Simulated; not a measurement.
**¹⁷O NMR of the central transition in Ca2Ga2SiH2O8**

Cell: a diffraction structure from the COD, its atoms then relaxed with PBE in this cell.

```
CELL_PARAMETERS angstrom
-4.46725 4.46725 4.46725
4.46725 -4.46725 4.46725
4.46725 4.46725 -4.46725
ATOMIC_POSITIONS crystal
Ca 0.28076 0.28054 0.27756
Ca 0.71946 0.99702 0.00022
Ca 0.00298 0.00320 0.72244
Ca 0.99680 0.71924 0.99978
Ga 0.24377 0.49995 0.74365
Ga 0.50005 0.24370 0.74382
Ga 0.75630 0.50013 0.25635
Ga 0.49987 0.75623 0.25618
Si 0.75000 0.25000 0.50000
Si 0.25000 0.75000 0.50000
H 0.65602 0.65626 0.62713
H 0.34374 0.97087 0.99976
H 0.02913 0.02889 0.37287
H 0.97111 0.34398 0.00024
O 0.26949 0.55675 0.53336
O 0.44325 0.97660 0.71274
O 0.02340 0.73614 0.46664
O 0.26386 0.73051 0.28726
O 0.55759 0.55767 0.30006
O 0.44233 0.74239 0.99992
O 0.25761 0.25753 0.69994
O 0.74247 0.44241 0.00008
O 0.55694 0.26963 0.53363
O 0.73037 0.26401 0.28731
O 0.73599 0.02330 0.46637
O 0.97670 0.44306 0.71269
O 0.76754 0.76766 0.76959
O 0.23234 0.00193 0.99988
O 0.99807 0.99795 0.23041
O 0.00205 0.23246 0.00012
```

Sites (sets of like atoms) are named by element and the number of their first atom in this list.

All values are calculated (DFT, r2SCAN, plane waves and PAW, scalar-relativistic, 500 eV cutoff, Γ-centred 4×4×4 k-points, Fermi–Dirac smearing 0.02 eV), not measured.

¹⁷O has I = 5/2 and Q = -25.58 mb (Pyykkö 2018); at 14.1 T its Larmor frequency is ν₀ = 81.4 MHz. Only the quadrupole interaction is simulated: positions count from each site's isotropic chemical shift, and J coupling is left out, as are shift anisotropy and dipolar coupling, which fast spinning averages.

Problem. What does the ¹⁷O spectrum (fast magic-angle spinning) show for each site?

Solution. 

```tsv
site	first shell	C_Q (MHz)	η	P_Q (MHz)	δ_QIS (ppm)	breadth (kHz)
O15	1 Si at 1.65 Å, 1 Ga at 1.87 Å, angle 125°; also 1 Ca at 2.43 Å	-4.46	0.76	4.87	-21.5	3.99
O19	2 Ga at 1.84 Å, 1 Ca at 2.38 Å; also 1 H at 2.15 Å	-4.78	0.81	5.28	-25.2	4.65
O27	1 H at 0.97 Å, 3 Ca at 2.29–2.33 Å	-7.71	0.04	7.71	-53.9	9.52
```

δ_QIS = −(ν_Q²/30ν₀²)[I(I+1) − 3/4](1 + η²/3) × 10⁶ ppm with ν_Q = 3|C_Q|/[2I(2I−1)]; it falls as 1/B₀² in ppm, and the breadth as 1/B₀ in kHz.

At O27 V_zz points along its shortest bond, to H (within 1°).

The largest force is 0.4 eV/Å, so the atoms aren't at the calculated equilibrium and relaxing them would move these values.

The run behind this (30 atoms in its input) took 3 min (wall time) on one thread of Arm Neoverse V2. The command was `dft run input.yaml --threads 1 --pin off --max-ram 3072MiB --backend cpu --events-out ev --progress --plain --runs-dir out`. The host was shared, and the program was a development build.
